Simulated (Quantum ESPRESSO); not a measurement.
**Al2CdSe4: field gradients at the nuclei**

```yaml
crystal:
  lattice:
    - [0.00000, 5.42218, 5.42218]
    - [5.42218, 0.00000, 5.42218]
    - [5.42218, 5.42218, 0.00000]
  atoms:
    - { symbol: Al, position: [0.62500, 0.62500, 0.62500] }
    - { symbol: Al, position: [0.12500, 0.62500, 0.62500] }
    - { symbol: Al, position: [0.62500, 0.62500, 0.12500] }
    - { symbol: Al, position: [0.62500, 0.12500, 0.62500] }
    - { symbol: Cd, position: [0.25000, 0.25000, 0.25000] }
    - { symbol: Cd, position: [0.00000, 0.00000, 0.00000] }
    - { symbol: Se, position: [0.86128, 0.86128, 0.41616] }
    - { symbol: Se, position: [0.38872, 0.83384, 0.38872] }
    - { symbol: Se, position: [0.86128, 0.86128, 0.86128] }
    - { symbol: Se, position: [0.83384, 0.38872, 0.38872] }
    - { symbol: Se, position: [0.86128, 0.41616, 0.86128] }
    - { symbol: Se, position: [0.38872, 0.38872, 0.83384] }
    - { symbol: Se, position: [0.41616, 0.86128, 0.86128] }
    - { symbol: Se, position: [0.38872, 0.38872, 0.38872] }
```
The geometry is a computed Materials Project entry, not a measured one. It is Al2CdSe4 in Fd-3m; whether this form has been observed was not checked. Stability against distortions was not tested.

Principal values are ordered |Vxx| ≤ |Vyy| ≤ |Vzz|, η = (Vxx − Vyy)/Vzz, and C_Q = eQVzz/h is given by its size. Cores are frozen. Against all-electron runs on small test molecules, this scheme's |Vzz| missed by −7 % on Al. Se had no test against all-electron runs.

Quadrupole moments taken as inputs (sizes, barn, from the tables of PySCF and pymatgen): ²⁷Al 0.1466.

Q: What do the calculations give at each independent site (field gradients by the PAW reconstruction of the field gradient on a scalar-relativistic PBE ground state (a modified build of Quantum ESPRESSO, JTH datasets), 20 Ha, k-mesh 4×4×4 through Γ)?

A: 
| site | site symmetry | Vzz (10²¹ V/m²) | η_Q | ∣C_Q∣ (MHz) |
|---|---|---|---|---|
| Al (atoms 1, 2, 3, 4) | -3m | -0.39 | 0.00 | 1.38 (²⁷Al) |
| Cd (atoms 5, 6) | -43m | 0 | – | – |
| Se (atoms 7, 8, 9, 10, 11, 12, …) | 3m | 2.98 | 0.00 | – |
